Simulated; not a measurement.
GdN (CsCl type, Pm-3m) under volume change, plane-wave PAW PBE, scaled uniformly.

```
V (Å³/atom)  E − E(relaxed) (meV/atom)  P (GPa)
-----------  -------------------------  -------
12.704                               …        …
13.122                            24.7     9.97
13.541                               …        …
13.960                             0.0     0.00
14.379                             5.3    -3.92
14.798                            20.0    -7.28
15.216                            42.9   -10.15
```

Problem. Complete the blanks.

Solution. 
- 12.704, E − E(relaxed) (meV/atom): 58.8
- 12.704, P (GPa): 16.28
- 13.541, E − E(relaxed) (meV/atom): 5.8
- 13.541, P (GPa): 4.60

Problem. What does a third-order Birch–Murnaghan fit give for V₀, B₀ and B′?

Solution. V₀ = 13.96 Å³/atom, B₀ = 141 GPa, B′ = 4.2.

A made-up cell: these elements were put on the sites of a structure type; neither database checked (COD, Materials Project) lists it. COD files the formula under space group No. 225, so this cell is another polymorph or a model. Whether it is the stable phase at ambient conditions was not checked. Symmetry was held in the PBE relaxation; its stability against distortions is not shown here. Magnetic state: ferromagnetic, chosen from 3 collinear starts compared on coarse meshes (ties went to the first, and starts can fall back to one state), not a proven ground state. The 4f shell is in the valence, and the state reached may lie above the lowest one. No Hubbard U is applied. Scalar-relativistic: spin–orbit coupling is off unless named, which matters more the heavier the elements.

Potentials: the earlier of the program's two PAW sets.
